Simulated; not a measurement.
Si$_{2}$Mo (MoSi2 or CaC2 type, I4/mmm) at seven volumes, DFT-LDA with PAW potentials, shape and atoms relaxed at each. One row is withheld.

```csv
V (Å³/atom),P (GPa)
11.887,26.06
12.279,15.94
12.671,7.33
13.062,0.00
13.454,-6.23
13.846,?
14.238,-16.00
```

Q: Fit the shown pressures and predict the withheld one.

A: Third-order Birch–Murnaghan: P = (3/2)B₀(x^(7/2) − x^(5/2))[1 + (3/4)(B′ − 4)(x − 1)] with x = (V₀/V)^(2/3). Least squares on the six rows gives V₀ = 13.063 Å³/atom, B₀ = 224.5 GPa, B′ = 4.40. At V = 13.846, x = 0.9619 and P = -11.50 GPa. The run itself gave -11.52 GPa.

Symmetry was held in the LDA relaxation. No spin polarisation was allowed.

Potentials: the earlier of the program's two PAW sets. The files were generated under PBE; for other functionals the program regenerates the frozen cores, and for LDA and PBEsol the local potential too.
